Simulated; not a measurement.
**YbSiPd₃, settings compared**

The input file (plane waves):

```yaml
crystal:
  lattice:
    - [4.217713, 0.0, 0.0]
    - [0.0, 4.217713, 0.0]
    - [0.0, 0.0, 4.217713]
  atoms:
    - { symbol: Pd, position: [0.0, 0.5, 0.5] }
    - { symbol: Pd, position: [0.5, 0.0, 0.5] }
    - { symbol: Pd, position: [0.5, 0.5, 0.0] }
    - { symbol: Yb, position: [0.0, 0.0, 0.0] }
    - { symbol: Si, position: [0.5, 0.5, 0.5] }
  symmetry: { tolerance: 0.0003 }
kpoints:
  mp_grid: { grid: [4, 4, 4], shift: [0, 0, 0] }
magnetization:
  spin_polarized: false
scf:
  occupations: { method: gaussian, width: 0.2292 }
hamiltonian:
  pseudopotentials: { kind: paw }
  xc: r2scan
basis:
  ecutwfc: 500
output:
  forces: true
  stress: true
  eigenvalues: true
relax:
  max_steps: 40
  cell: {}
```

The command:

```bash
dft run input.yaml --threads 1 --pin off --max-ram 2560MiB --backend cpu --events-out ev --progress --plain --runs-dir out
```

Origin of the cell: a known structure type with other elements, at an estimated volume, so it need not be a known compound.

Output of this run (shortened):

```
Pseudopotentials: kind: paw
Pseudopotential: Pd, paw, valence charge 18, recommended cutoff 500 eV (meta_gga), Pd.paw
Pseudopotential: Yb, paw, valence charge 24, recommended cutoff 500 eV (meta_gga), Yb.paw
Pseudopotential: Si, paw, valence charge 4, recommended cutoff 500 eV (meta_gga), Si.paw
Functional definition: r2SCAN
  exchange = r2scan_x(k0 = k0, k1 = k1, a1 = a1)
  correlation = r2scan_c
Crystal: 5 atoms, lattice volume = 75.029 Å³
Basis set: ecut = 500 eV, 1935 PW (Γ), exchange–correlation on 128×128×128 points (64 copies of the dense FFT grid, shifted against one another)
Bands: 50, of which v1, the nominal top of the filled ones, is band 41 counted from 1 (40 counted from 0)
Symmetry: 48 space group operations
[… 11 lines left out …]
Initial density: superposition of atomic densities (neutral atoms: chi_scale 0, normalization atom), corrected by the library's trained network
Functional: x = r2scan, c = r2scan; τ floored in thin density (d = 2e-4 eV/Å³)
SCF iter   1: F=—  HF=-35402.910694 eV  Δρ=3.50e-2  dr2=8.21e-1  dr2_τ=8.01e-2  defer=2
SCF iter   2: F=—  HF=-35406.267172 eV  Δρ=3.40e-1  dr2=8.72e1  dr2_τ=2.28e-1  defer=25  recentre
SCF iter   3: F=—  HF=-35402.937681 eV  Δρ=1.65e-2  dr2=1.53e-1  dr2_τ=5.51e-3  defer=15
SCF iter   4: F=—  HF=-35402.923384 eV  Δρ=1.12e-2  dr2=1.16e-1  dr2_τ=6.18e-4  defer=16
SCF iter   5: F=—  HF=-35402.919610 eV  Δρ=5.09e-3  dr2=2.32e-2  dr2_τ=7.40e-5  defer=16
[… 5 lines left out …]
SCF iter  11: F=—  HF=-35402.919159 eV  Δρ=8.38e-5  dr2=5.09e-6  dr2_τ=9.32e-9  defer=16
SCF iter  12: F=—  HF=-35402.919159 eV  Δρ=3.36e-5  dr2=7.92e-7  dr2_τ=5.82e-9  defer=16
SCF iter  13: F=—  HF=-35402.919159 eV  Δρ=1.81e-5  dr2=2.79e-7  dr2_τ=2.41e-9  defer=16
SCF iter  14: F=—  HF=-35402.919159 eV  Δρ=1.42e-5  dr2=1.64e-7  dr2_τ=5.91e-10
SCF iter  15: F=-35402.919159 eV  HF=-35402.919159 eV  Δρ=1.74e-6  dr2=2.75e-9  dr2_τ=5.10e-11
relax step   1: F+E_penalty+E_count = -35402.919159 eV  Δ(F+E_penalty+E_count) = +0.000e0 eV  max|allowed force component| = 0.0 eV/Å  Δτ_max = 0.0000 Å  P = +45.169 GPa  Ω = 75.029 Å³  (15 S […]
relax step   2: F+E_penalty+E_count = -35404.850390 eV  Δ(F+E_penalty+E_count) = -1.931e0 eV  max|allowed force component| = 0.0 eV/Å  Δτ_max = 0.0000 Å  P = +12.723 GPa  Ω = 86.546 Å³  energ […]
relax step   3: F+E_penalty+E_count = -35405.119306 eV  Δ(F+E_penalty+E_count) = -2.689e-1 eV  max|allowed force component| = 0.0 eV/Å  Δτ_max = 0.0000 Å  P = +3.655 GPa  Ω = 92.078 Å³  energ […]
relax step   4: F+E_penalty+E_count = -35405.148546 eV  Δ(F+E_penalty+E_count) = -2.924e-2 eV  max|allowed force component| = 0.0 eV/Å  Δτ_max = 0.0000 Å  P = +0.547 GPa  Ω = 94.511 Å³  energ […]
relax step   5: F+E_penalty+E_count = -35405.148947 eV  Δ(F+E_penalty+E_count) = -4.015e-4 eV  max|allowed force component| = 0.0 eV/Å  Δτ_max = 0.0000 Å  P = -0.001 GPa  Ω = 94.982 Å³  energ […]
relax step   6: F+E_penalty+E_count = -35405.173051 eV  Δ(F+E_penalty+E_count) = -2.410e-2 eV  max|allowed force component| = 0.0 eV/Å  Δτ_max = 0.0000 Å  P = +0.034 GPa  Ω = 94.982 Å³  stress off target by 3.42e-2 GPa […]
SCF 6 converged in 12 iterations: F = -35405.173051 eV  dr2 = 1.03e-11
basis re-selected at this cell: Δ(F+E_penalty+E_count) = -2.410e-2 eV, ΔP = +0.035 GPa vs the last step (what re-selecting the basis moved, of the pressure what is left beyond the Pulay corre […]
SCF converged after 12 iterations
Free energy (F): -35405.173051 eV
Harris-Foulkes:  -35405.173051 eV  (|F-HF|=7.28e-12)
Internal energy: -35405.002431 eV  (E = F + TS)
E sigma→0 (E₀):  -35405.087741 eV
Entropy (-TS):   -0.170620 eV (-34.124 meV/atom)
Fermi energy:    14.508538 eV
--- Per-component energies (eV) ---
  E_band       = -651.078813
  E_kinetic    = 1947.650125
  E_local      = -12412.186268  (includes V_loc(G=0)·N_el)
  E_nonlocal   = 1217.679717
  E_hartree    = 5215.925620
  E_xc         = -695.560469
  E_vxc        = -982.642338  (∫ρ·V_xc dr)
  E_paw        = -19197.515417  (= ΣΔE_a)
  E_vpaw       = -922.997392  (= ΣTr[D̂ρ^β])
  E_aug_tail   = 0.000333  (compensation charges beyond the density's cutoff)
  E_vtau       = 69.566005  (kinetic-family band-sum trace: ∫τ·v_τ [+ j·A + Jᵃ·Aᵃ] dr)
  E_ewald      = -11480.412586
  E_core_change = -0.583486  (= ΣΔE_core)
  E_smearing   = -0.170620  (= −TS)
  Σ components = -35405.173051   (vs F -35405.173051, Δ=0.00e0)
--- Forces (eV/Å), atoms counted from 1 ---
  atom   1  Pd     0.000000     0.000000     0.000000
  atom   2  Pd    -0.000000     0.000000    -0.000000
  atom   3  Pd    -0.000000     0.000000     0.000000
  atom   4  Yb     0.000000     0.000000     0.000000
  atom   5  Si    -0.000000    -0.000000    -0.000000
  max |Σ_I F_I| component: 0.0 eV/Å
--- Stress (GPa, compression-positive) ---
        0.034226      -0.000000       0.000000
       -0.000000       0.034226       0.000000
        0.000000       0.000000       0.034226
  P = ⅓ Tr σ = 0.0342 GPa (0.342 kbar)
--- Relaxed structure (5 steps of the walk, 5 accepted, 1 SCFs on fresh bases) ---
  F+E_penalty+E_count = -35405.173051 eV   max|allowed force component| = 0.0 eV/Å   (the final SCF, on the basis selected at the relaxed cell)
  cell:  # Å, volume = 94.9816 Å³
    - [4.562608, 0.0, 0.0]
    - [0.0, 4.562608, 0.0]
    - [0.0, 0.0, 4.562608]
  atoms:
    - { symbol: Pd, position: [0.0, 0.5, 0.5] }
    - { symbol: Pd, position: [0.5, 0.0, 0.5] }
    - { symbol: Pd, position: [0.5, 0.5, 0.0] }
    - { symbol: Yb, position: [0.0, 0.0, 0.0] }
    - { symbol: Si, position: [0.5, 0.5, 0.5] }
```

The same input was run again with these changes:

1. `scf.eigensolver.kind` default → davidson; `basis.precision` default → f64; `relax.f_tol` default → 0.05; `relax.max_displacement` default → 0.1
2. `basis.xc_grid` default → 3; `scf.mixing.algorithm` default → broyden; `scf.mixing.beta` default → 0.9; `scf.mixing.ndim` default → 8; `scf.occupations.method` gaussian → fermi_dirac; `scf.occupations.width` 0.2292 → 0.3
3. `scf.n_extra_bands` default → 16
4. `hamiltonian.hubbard` default → { sites: [{ species: Pd, l: d, u_eff: 20.0 }] }; `scf.max_iter` default → 60

```json
{"run": "base", "end": "converged", "SCF iterations": "87", "volume (Å³/atom)": "19.00", "max force component (eV/Å)": "0.000", "moment (μB)": "–", "ΔE(σ→0) (meV/atom)": "0"}
{"run": "1", "end": "converged", "SCF iterations": "74", "volume (Å³/atom)": "19.00", "max force component (eV/Å)": "0.000", "moment (μB)": "–", "ΔE(σ→0) (meV/atom)": "0.00"}
{"run": "2", "end": "converged", "SCF iterations": "109", "volume (Å³/atom)": "19.03", "max force component (eV/Å)": "0.000", "moment (μB)": "–", "ΔE(σ→0) (meV/atom)": "-29.54"}
{"run": "3", "end": "converged", "SCF iterations": "87", "volume (Å³/atom)": "19.00", "max force component (eV/Å)": "0.000", "moment (μB)": "–", "ΔE(σ→0) (meV/atom)": "0.00"}
{"run": "4", "end": "converged", "SCF iterations": "85", "volume (Å³/atom)": "21.20", "max force component (eV/Å)": "0.000", "moment (μB)": "–", "ΔE(σ→0) (meV/atom)": "–"}
```

Energies are compared only where functional, datasets, charge and starting cell are the same.

Not properties of the system: run 2 (too coarse or loose: `scf.occupations.width` = 0.3), run 4 (an enormous U).

Caveats of the base run: f shells without a U or exact exchange are poorly placed; no spin polarisation, so a magnetic state may lie lower; no spin-orbit coupling, though heavy elements are present; the k mesh is coarse if the cell is a metal; the relaxation held the start's symmetry, so the end may be a saddle point; wide smearing.

The base run ran for 27 s of wall time on 1 CPU thread(s) of a shared host, from the program's own first density.
